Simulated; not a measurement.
AlGa3N4:
```yaml
crystal:
  lattice:
    - [4.46763, 0.00000, 0.00000]
    - [0.00000, 4.46763, 0.00000]
    - [0.00000, 0.00000, 4.46763]
  atoms:
    - { symbol: Al, position: [0.00000, 0.00000, 0.00000] }
    - { symbol: Ga, position: [0.50000, 0.50000, 0.00000] }
    - { symbol: Ga, position: [0.00000, 0.50000, 0.50000] }
    - { symbol: Ga, position: [0.50000, 0.00000, 0.50000] }
    - { symbol: N, position: [0.75503, 0.75503, 0.24497] }
    - { symbol: N, position: [0.75503, 0.24497, 0.75503] }
    - { symbol: N, position: [0.24497, 0.24497, 0.24497] }
    - { symbol: N, position: [0.24497, 0.75503, 0.75503] }
```

Cartesian axes are those of the cell as given.

Q: Give the high-frequency dielectric tensor and the Born effective charge tensors of the independent atoms from DFPT, DFT-PBEsol with PAW potentials.

A: 
ε∞:
```
5.57  0.00  0.00
0.00  5.57  0.00
0.00  0.00  5.57
```
Z* of atom 1 (Al), rows: field, columns: displacement, in e:
```
2.56  0.00  0.00
0.00  2.56  0.00
0.00  0.00  2.56
```
Z* of atom 2 (Ga), rows: field, columns: displacement, in e:
```
2.60  0.00  0.00
0.00  2.60  0.00
0.00  0.00  2.70
```
Z* of atom 5 (N), rows: field, columns: displacement, in e:
```
-2.61   0.05  -0.05
 0.05  -2.61  -0.05
-0.05  -0.05  -2.61
```

Space group P-43m. The workflow started from a Materials Project entry (that database holds measured and hypothetical structures alike); the Crystallography Open Database copy checked does not list it. With Al and Ga taken as one species the cell has the higher symmetry F-43m, so it may be an ordered model of a mixed-site phase. Its standing as an ambient phase is unchecked. The PBEsol relaxation kept the symmetry of its start; of distortions, only those at the zone centre were tested. Scalar-relativistic: spin–orbit coupling is off unless named, which matters more the heavier the elements.

Potentials: the later of the program's two PAW sets.
